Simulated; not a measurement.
BeS:
```xyz
4
Lattice="3.4115 0.0000 0.0000 -1.7058 2.9545 0.0000 0.0000 0.0000 5.6245" Properties=species:S:1:pos:R:3 pbc="T T T"
Be     0.0000     1.9696     5.6214
S      1.7058     0.9848     0.7061
Be     1.7058     0.9848     2.8092
S      0.0000     1.9696     3.5183
```

Relaxed with PBEsol. Special points in fractions of this cell's reciprocal vectors: Γ (0.000, 0.000, 0.000); M (0.500, 0.000, 0.000); K (0.333, 0.333, 0.000); A (0.000, 0.000, 0.500); L (0.500, 0.000, 0.500); H (0.333, 0.333, 0.500).

List the band energies nearest the valence-band maximum at these points for PBEsol (plane waves, PAW).

In eV from the valence-band maximum; about four levels below and three above (degenerate sets whole), none deeper than 8.9 eV; points with the same levels are listed once.

```json
[
 {"k": "Γ", "below": "-1.17 -1.17 -0.17 0.00 0.00", "above": "5.05 5.36 5.36"},
 {"k": "M", "below": "-3.89 -2.75 -2.41 -1.14", "above": "3.87 5.15 6.21"},
 {"k": "K", "below": "-4.21 -4.21 -3.04 -3.04 -3.04", "above": "3.44 8.62 8.62"},
 {"k": "A", "below": "-0.64 -0.64 -0.64 -0.64", "above": "5.35 5.35 6.13 6.13 6.13 6.13"},
 {"k": "L", "below": "-2.07 -2.07 -2.05 -2.05", "above": "3.96 3.96 5.56 5.56"},
 {"k": "H", "below": "-4.25 -4.25 -1.65 -1.65", "above": "5.32 5.32 6.52 6.52"}
]
```

Space group P6_3mc (wurtzite). The start of the workflow was typed in or built on a structure type; neither database checked (COD, Materials Project) lists it. COD files the formula under space group No. 216, so this cell is another polymorph or a model. Its standing as an ambient phase is unchecked. Symmetry was held in the PBEsol relaxation; phonons on a q-mesh show no instability.

Potentials: the earlier of the program's two PAW sets. The files were generated under PBE; for other functionals the program regenerates the frozen cores, and for LDA and PBEsol the local potential too.
